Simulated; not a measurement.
A generated cell, not matched to a known phase here, of Li2O2: F-43m (No. 216), cF8, zinc blende type; a = 4.398 Å, b = 4.398 Å, c = 4.398 Å, α = 90.00°, β = 90.00°, γ = 90.00°; O 4c (0.250, 0.250, 0.250); Li 4a (0.000, 0.000, 0.000). The numbers are results of r2SCAN (plane waves to 500 eV, PAW, scalar-relativistic), not measurements. Element references, the lowest calculated here: Li (Fm-3m, not the ambient form), O (C2/m, ferromagnetic, forced by one molecule a cell; α-O2 is antiferromagnetic); gases are represented by their molecular solids.

### Question
Estimate the formation energy of this F-43m form of Li2O2 from the elements that r2SCAN returns for this input.

### Answer
-0.87 eV/atom.

### Question
How does this cell stand against the other phases calculated?

### Answer
It lies 0.61 eV/atom above their hull: Li2O2 → Li2O + O (Li2O Fm-3m, O C2/m) releases that much. This cell has no O–O bonds, so it is not lithium peroxide. The real peroxide, hexagonal with O–O pairs, is lower in energy and is missing from this hull.

This is the hull of the energies calculated here, no anion corrections; phases that were not calculated are missing from it. Values are rounded to 0.01 eV/atom. Not shown to be the ambient phase of their composition (a lower form may be missing, and a cell relaxed within its start's symmetry can be a saddle point): Li2O2 (F-43m). Spin states reached: ferromagnetic (Li2O2 F-43m, O), non-magnetic (Li, Li2O); non-magnetic ones ran without spin or lost their moments; spin orders were not searched systematically.
